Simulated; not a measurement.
Crystals of one structure type (rock salt), relaxed and computed with DFT-r²SCAN with PAW potentials.

| crystal | a (Å) | gap (eV) | B₀ by P(V) fit (GPa) | spin order and moments (μB) | ΔH_f (eV/atom) |
|---|---|---|---|---|---|
| MgO | 4.204 | 5.68 | 167 | not spin-polarised | -2.95 |
| CaO | 4.795 | 4.20 | 117 | not spin-polarised | -3.20 |
| FeO | (withheld) | (withheld) | (withheld) | (withheld) | (withheld) |
| SrO | 5.160 | 3.80 | 93.6 | not spin-polarised | -2.96 |

**Question.** Complete the blanks.

**Answer.** 
- FeO, a (Å): 4.264
- FeO, gap (eV): none
- FeO, B₀ by P(V) fit (GPa): 192
- FeO, spin order and moments (μB): ferromagnetic; net 2.00 per atom; largest site about 3.6
- FeO, ΔH_f (eV/atom): -1.20

Spin orders computed, not proven ground states: FeO, rock salt ferromagnetic. All cells were relaxed under the symmetry of their starts (and spin orders); stability against distortions was not tested throughout. No Hubbard U is applied. Scalar-relativistic: spin–orbit coupling is off unless named, which matters more the heavier the elements.

Potentials: the later of the program's two PAW sets.

Formation energies count from the lowest solids of the elements computed at the same level, not from gases.
